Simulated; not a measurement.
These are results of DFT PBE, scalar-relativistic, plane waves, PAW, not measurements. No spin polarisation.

A search for Nb3GeP3S relaxed 21 candidates briefly (structure types from databases with the species swapped and random cells on Wyckoff sites, of up to 8 atoms) and refined the best few, then tested the leader with random kicks and phonons.

The zero of energy is the elements' standard structures at the same level; no fitted shifts are applied. The references include black phosphorus.

Q: What did the search find?

A: Space group P4mm (No. 99), tetragonal, a = 3.541 Å, c = 11.056 Å. Nb on its first site is surrounded by 1 P at 2.30 Å and 4 P at 2.62 Å; Nb on its second site is surrounded by 5 P at 2.51–2.57 Å; Ge has 1 P at 2.49 Å, 4 S at 2.55 Å and 1 P at 2.70 Å; P on its first site has 1 Ge at 2.49 Å and 4 Nb at 2.62 Å; S is surrounded by 4 Ge at 2.55 Å and 1 Nb at 2.60 Å; 3 more sites not described. It came from a cell built on the sites of a database cell of Li3CuOF3 (P4/mmm), after a further fall when its atoms were moved at random. Its energy over the elements is −0.54 eV/atom, and it has no gap on the mesh. It still has imaginary phonons, to 67i cm⁻¹, so a distorted form should lie lower (phonons of metals hang on the k mesh). With its atoms moved at random it came back.

```cif
data_structure
_symmetry_space_group_name_H-M 'P 1'
_symmetry_Int_Tables_number 1
_cell_length_a 3.5413
_cell_length_b 3.5413
_cell_length_c 11.0558
_cell_angle_alpha 90.000
_cell_angle_beta 90.000
_cell_angle_gamma 90.000
_cell_volume 138.65
loop_
_atom_site_label
_atom_site_type_symbol
_atom_site_fract_x
_atom_site_fract_y
_atom_site_fract_z
_atom_site_occupancy
Nb1 Nb 0.50000 0.50000 0.29640 1
Nb2 Nb 0.00000 0.00000 0.52573 1
Nb3 Nb 0.50000 0.50000 0.72508 1
Ge1 Ge 0.00000 0.00000 0.00216 1
P1 P 0.00000 0.00000 0.22763 1
P2 P 0.50000 0.50000 0.50475 1
P3 P 0.00000 0.00000 0.75794 1
S1 S 0.50000 0.50000 0.96030 1
```

It is the lowest that this search found, not a proven ground state; larger cells weren't tried, and a mixture of other phases may lie lower. The reference forms of P and S are held partly by dispersion forces, which this level lacks. The runs of the search kept here took about 170 CPU minutes on Intel(R) Xeon(R) Platinum 8488C (Sapphire Rapids), a shared host. Some types were kept out of the candidates beforehand, so the set may lack a known form.
